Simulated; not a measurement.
AlN:
```cif
data_Al4N4
_chemical_formula_sum 'Al4 N4'
_space_group_name_H-M_alt 'Fm-3m'
_space_group_IT_number 225
_space_group_name_Hall '-F 4 2 3'
_cell_length_a 4.04527
_cell_length_b 4.04527
_cell_length_c 4.04527
_cell_angle_alpha 90.000
_cell_angle_beta 90.000
_cell_angle_gamma 90.000
loop_
_atom_site_label
_atom_site_type_symbol
_atom_site_symmetry_multiplicity
_atom_site_Wyckoff_symbol
_atom_site_fract_x
_atom_site_fract_y
_atom_site_fract_z
_atom_site_occupancy
Al1 Al 4 b 0.50000 0.50000 0.50000 1
N1 N 4 a 0.00000 0.00000 0.00000 1
```
(The calculation used a cell of 2 atoms; values per cell refer to that cell.)

Relaxed with PBEsol.

Question: Decompose the optical modes at the zone centre into irreducible representations, and say which are infrared and Raman allowed.

Answer: Point group m-3m: Γ_opt = T1u. Infrared: T1u. Raman: none.

Question: Assign frequencies (DFPT, DFT-PBEsol with PAW potentials; without the LO–TO term).

Answer: T1u 463 cm⁻¹.

This is a known high-pressure phase of the composition, computed here at zero pressure and temperature. Symmetry was held in the PBEsol relaxation; phonons on a q-mesh show no instability.

Potentials: the later of the program's two PAW sets.
